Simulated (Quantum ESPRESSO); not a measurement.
PSiF3O3, one run as intended and one with a planted mistake

Simulated, not a measurement. The program is pw.x of Quantum ESPRESSO 7.5 (plane-wave density functional theory). The cell is made up: 8 atoms on a quartz lattice with one site empty, with randomly drawn elements, strain and displacements, not relaxed. PseudoDojo standard norm-conserving files (v0.5 for PBE, v0.4.1 for LDA and PBEsol) set the functional; there is no spin polarisation, spin-orbit coupling or dispersion term, and the masses in the input are unused placeholders.

Intended input:

```
&control calculation='scf', pseudo_dir='./dojo.nc.sr.pbe.v0_5.standard.upf', outdir='./o', disk_io='medium', tprnfor=.true., tstress=.true. /
&system ibrav=0, nat=8, ntyp=4, nbnd=30, ecutwfc=84.00895049, nosym=.true., tot_charge=0,
 occupations='smearing', smearing='fd', degauss=0.0018374661
/
&electrons conv_thr=7.350e-09, electron_maxstep=60, /
ATOMIC_SPECIES
F 1.0 F.upf
O 1.0 O.upf
P 1.0 P.upf
Si 1.0 Si.upf
CELL_PARAMETERS angstrom
5.0093 -0.0451 -0.0643
-2.5437 4.3331 0.0456
-0.0709 0.0171 5.6745
ATOMIC_POSITIONS angstrom
P 2.4067 0.0043 3.6628
Si -1.2155 1.9904 1.899
F 1.2924 1.2891 4.4731
O 3.2388 0.6247 2.5656
F 2.8325 2.4702 0.6252
F 0.2391 1.8105 1.1826
O -1.0998 3.1451 3.0929
O 0.6981 3.6682 4.975
K_POINTS automatic
5 5 4 1 1 1
```

The log is shortened where brackets say so; the opening notice, blank lines, dates and the lines on written files are dropped, and the path of the files is cut. It prints rydbergs, bohrs and kilobars, and counts compression as positive stress. Where no state is partly filled, the Fermi energy that it prints is only some level between the filled and the empty states on the mesh, and need not lie in the true gap.

Log of the intended run:

```
     Program PWSCF v.7.5
     Parallel version (MPI & OpenMP), running on       1 processor cores
     Number of MPI processes:                 1
     Threads/MPI process:                     1
     [start-up lines left out]
     bravais-lattice index     =            0
     lattice parameter (alat)  =       9.4674  a.u.
     unit-cell volume          =     826.6565 (a.u.)^3
     number of atoms/cell      =            8
     number of atomic types    =            4
     number of electrons       =        48.00
     number of Kohn-Sham states=           30
     kinetic-energy cutoff     =      84.0090  Ry
     charge density cutoff     =     336.0358  Ry
     scf convergence threshold =      7.3E-09
     mixing beta               =       0.7000
     number of iterations used =            8  plain     mixing
     Exchange-correlation= PBE
                           (   1   4   3   4   0   0   0)
     [axes and pseudopotential details left out]
   Cartesian axes
     site n.     atom                  positions (alat units)
         1        P      tau(   1) = (   0.4803873   0.0008583   0.7311101  )
         2        Si     tau(   2) = (  -0.2426189   0.3972921   0.3790483  )
         3        F      tau(   3) = (   0.2579684   0.2573097   0.8928494  )
         4        O      tau(   4) = (   0.6464779   0.1246927   0.5121044  )
         5        F      tau(   5) = (   0.5653788   0.4930622   0.1247925  )
         6        F      tau(   6) = (   0.0477254   0.3613833   0.2360519  )
         7        O      tau(   7) = (  -0.2195247   0.6277750   0.6173557  )
         8        O      tau(   8) = (   0.1393437   0.7321880   0.9930307  )
     number of k points=    50  Fermi-Dirac smearing, width (Ry)=  0.0018
                       cart. coord. in units 2pi/alat
        k(    1) = (   0.1030135   0.1749233   0.1111203), wk =   0.0400000
        k(    2) = (   0.1058412   0.1742601   0.3318782), wk =   0.0400000
     [further k points left out]
     Dense  grid:    86037 G-vectors     FFT dimensions: (  60,  60,  64)
     Estimated max dynamical RAM per process >     108.88 MB
     Initial potential from superposition of free atoms
     starting charge      47.9992, renormalised to      48.0000
     Starting wfcs are   32 randomized atomic wfcs
     total cpu time spent up to now is       10.4 secs
     per-process dynamical memory:    85.5 Mb
     Self-consistent Calculation
     iteration #  1     ecut=    84.01 Ry     beta= 0.70
     Davidson diagonalization with overlap
     ethr =  1.00E-02,  avg # of iterations =  3.0
     total cpu time spent up to now is       43.1 secs
     total energy              =    -268.98051444 Ry
     estimated scf accuracy    <       1.73814535 Ry
     iteration #  2     ecut=    84.01 Ry     beta= 0.70
     Davidson diagonalization with overlap
     ethr =  3.62E-03,  avg # of iterations =  3.0
     total cpu time spent up to now is       81.6 secs
     total energy              =    -268.88479359 Ry
     estimated scf accuracy    <       4.00133001 Ry
     [iterations 3 to 10 left out]
     iteration # 11     ecut=    84.01 Ry     beta= 0.70
     Davidson diagonalization with overlap
     ethr =  7.51E-10,  avg # of iterations =  2.6
     total cpu time spent up to now is      359.4 secs
     total energy              =    -269.78563534 Ry
     estimated scf accuracy    <       0.00000015 Ry
     iteration # 12     ecut=    84.01 Ry     beta= 0.70
     Davidson diagonalization with overlap
     ethr =  3.13E-10,  avg # of iterations =  2.0
     total cpu time spent up to now is      378.0 secs
     End of self-consistent calculation
     [lines on levels left out]
     the Fermi energy is     2.8003 ev
!    total energy              =    -269.78563535 Ry
     estimated scf accuracy    <          5.3E-09 Ry
     smearing contrib. (-TS)   =       0.00000000 Ry
     internal energy E=F+TS    =    -269.78563535 Ry
     The total energy is F=E-TS. E is the sum of the following terms:
     one-electron contribution =    -153.05133053 Ry
     hartree contribution      =      99.60413506 Ry
     xc contribution           =     -65.44732239 Ry
     ewald contribution        =    -150.89111748 Ry
     convergence has been achieved in  12 iterations
     Forces acting on atoms (cartesian axes, Ry/au):
     atom    1 type  3   force =    -0.01943102   -0.14939282    0.36376758
     atom    2 type  4   force =     0.04905703    0.10970928   -0.11178740
     atom    3 type  1   force =     0.08716569   -0.12193993   -0.12083012
     atom    4 type  2   force =     0.00744696    0.01078122   -0.05729867
     atom    5 type  1   force =     0.04479578   -0.02948799    0.07775734
     atom    6 type  1   force =    -0.06808154   -0.01715458    0.06072563
     atom    7 type  2   force =     0.02462881    0.06254522   -0.01041963
     atom    8 type  2   force =    -0.12558171    0.13493961   -0.20191474
     Total force =     0.565154     Total SCF correction =     0.000195
     Computing stress (Cartesian axis) and pressure
          total   stress  (Ry/bohr**3)                   (kbar)     P=     -100.89
  -0.00064529   0.00042673  -0.00030246          -94.92       62.77      -44.49
   0.00042673  -0.00051397  -0.00017963           62.77      -75.61      -26.42
  -0.00030246  -0.00017963  -0.00089828          -44.49      -26.42     -132.14
     init_run     :     10.09s CPU     10.28s WALL (       1 calls)
     electrons    :    364.18s CPU    367.66s WALL (       1 calls)
     forces       :      3.86s CPU      3.92s WALL (       1 calls)
     stress       :     15.07s CPU     15.16s WALL (       1 calls)
     [timing details left out]
     PWSCF        :   6m33.38s CPU   6m37.37s WALL
     JOB DONE.
```

A second run has one planted mistake: two atoms have their elements exchanged. The input lines that differ, file-writing options aside:

```
- F 1.2924 1.2891 4.4731
+ O 1.2924 1.2891 4.4731
- O -1.0998 3.1451 3.0929
+ F -1.0998 3.1451 3.0929
```

Its log:

```
     Program PWSCF v.7.5
     Parallel version (MPI & OpenMP), running on       1 processor cores
     Number of MPI processes:                 1
     Threads/MPI process:                     1
     [start-up lines left out]
     bravais-lattice index     =            0
     lattice parameter (alat)  =       9.4674  a.u.
     unit-cell volume          =     826.6565 (a.u.)^3
     number of atoms/cell      =            8
     number of atomic types    =            4
     number of electrons       =        48.00
     number of Kohn-Sham states=           30
     kinetic-energy cutoff     =      84.0090  Ry
     charge density cutoff     =     336.0358  Ry
     scf convergence threshold =      7.3E-09
     mixing beta               =       0.7000
     number of iterations used =            8  plain     mixing
     Exchange-correlation= PBE
                           (   1   4   3   4   0   0   0)
     [axes and pseudopotential details left out]
   Cartesian axes
     site n.     atom                  positions (alat units)
         1        P      tau(   1) = (   0.4803873   0.0008583   0.7311101  )
         2        Si     tau(   2) = (  -0.2426189   0.3972921   0.3790483  )
         3        O      tau(   3) = (   0.2579684   0.2573097   0.8928494  )
         4        O      tau(   4) = (   0.6464779   0.1246927   0.5121044  )
         5        F      tau(   5) = (   0.5653788   0.4930622   0.1247925  )
         6        F      tau(   6) = (   0.0477254   0.3613833   0.2360519  )
         7        F      tau(   7) = (  -0.2195247   0.6277750   0.6173557  )
         8        O      tau(   8) = (   0.1393437   0.7321880   0.9930307  )
     number of k points=    50  Fermi-Dirac smearing, width (Ry)=  0.0018
                       cart. coord. in units 2pi/alat
        k(    1) = (   0.1030135   0.1749233   0.1111203), wk =   0.0400000
        k(    2) = (   0.1058412   0.1742601   0.3318782), wk =   0.0400000
     [further k points left out]
     Dense  grid:    86037 G-vectors     FFT dimensions: (  60,  60,  64)
     Estimated max dynamical RAM per process >     108.88 MB
     Initial potential from superposition of free atoms
     starting charge      47.9992, renormalised to      48.0000
     Starting wfcs are   32 randomized atomic wfcs
     total cpu time spent up to now is       13.6 secs
     per-process dynamical memory:    85.5 Mb
     Self-consistent Calculation
     iteration #  1     ecut=    84.01 Ry     beta= 0.70
     Davidson diagonalization with overlap
     ethr =  1.00E-02,  avg # of iterations =  3.0
     total cpu time spent up to now is       53.2 secs
     total energy              =    -268.30551337 Ry
     estimated scf accuracy    <       2.28729264 Ry
     iteration #  2     ecut=    84.01 Ry     beta= 0.70
     Davidson diagonalization with overlap
     ethr =  4.77E-03,  avg # of iterations =  3.9
     total cpu time spent up to now is       84.7 secs
     total energy              =    -266.94845917 Ry
     estimated scf accuracy    <      13.71778008 Ry
     [iterations 3 to 11 left out]
     iteration # 12     ecut=    84.01 Ry     beta= 0.70
     Davidson diagonalization with overlap
     ethr =  3.62E-10,  avg # of iterations =  2.2
     total cpu time spent up to now is      350.1 secs
     total energy              =    -269.45164991 Ry
     estimated scf accuracy    <       0.00000001 Ry
     iteration # 13     ecut=    84.01 Ry     beta= 0.70
     Davidson diagonalization with overlap
     ethr =  2.39E-11,  avg # of iterations =  3.4
     total cpu time spent up to now is      380.4 secs
     End of self-consistent calculation
     [lines on levels left out]
     the Fermi energy is     3.4081 ev
!    total energy              =    -269.45164991 Ry
     estimated scf accuracy    <          2.2E-09 Ry
     smearing contrib. (-TS)   =      -0.00000000 Ry
     internal energy E=F+TS    =    -269.45164991 Ry
     The total energy is F=E-TS. E is the sum of the following terms:
     one-electron contribution =    -154.13630692 Ry
     hartree contribution      =      99.58156730 Ry
     xc contribution           =     -65.29903561 Ry
     ewald contribution        =    -149.59787468 Ry
     convergence has been achieved in  13 iterations
     Forces acting on atoms (cartesian axes, Ry/au):
     atom    1 type  3   force =    -0.00172971    0.19881212    0.58978251
     atom    2 type  4   force =     0.02655343   -0.03783892   -0.20016210
     atom    3 type  2   force =     0.12090440   -0.17821787   -0.18238502
     atom    4 type  2   force =     0.06061075    0.01572378   -0.11289943
     atom    5 type  1   force =     0.05489711   -0.01434600    0.10239602
     atom    6 type  1   force =    -0.07918557    0.00515532    0.07679797
     atom    7 type  1   force =    -0.07449115   -0.07414470   -0.05651107
     atom    8 type  2   force =    -0.10755926    0.08485626   -0.21701886
     Total force =     0.794916     Total SCF correction =     0.000071
     Computing stress (Cartesian axis) and pressure
          total   stress  (Ry/bohr**3)                   (kbar)     P=      -58.41
  -0.00049175   0.00091092  -0.00009830          -72.34      134.00      -14.46
   0.00091092   0.00008066   0.00016245          134.00       11.86       23.90
  -0.00009830   0.00016245  -0.00078000          -14.46       23.90     -114.74
     init_run     :     12.93s CPU     13.42s WALL (       1 calls)
     electrons    :    335.97s CPU    366.82s WALL (       1 calls)
     forces       :      3.67s CPU      3.73s WALL (       1 calls)
     stress       :     14.51s CPU     14.61s WALL (       1 calls)
     [timing details left out]
     PWSCF        :   6m 7.37s CPU   6m39.54s WALL
     JOB DONE.
```

|  | intended run | run with the mistake |
| --- | --- | --- |
| free energy (eV) | -3670.621 | -3666.076 |
| smearing term -TS (eV) | 0.0000 | 0.0000 |
| pressure (GPa) | -10.09 | -5.84 |
| largest force component (eV/Å) | 9.353 | 15.164 |
| largest change of a force component (eV/Å) |  | 8.953 |
| iterations | 12 | 13 |

For scale, a rerun of the intended cell at a cutoff of 1437 eV and k mesh 7 x 7 x 6 moved values by no more than 0.003 eV in energy, 0.02 GPa in stress and 0.002 eV/Å in force.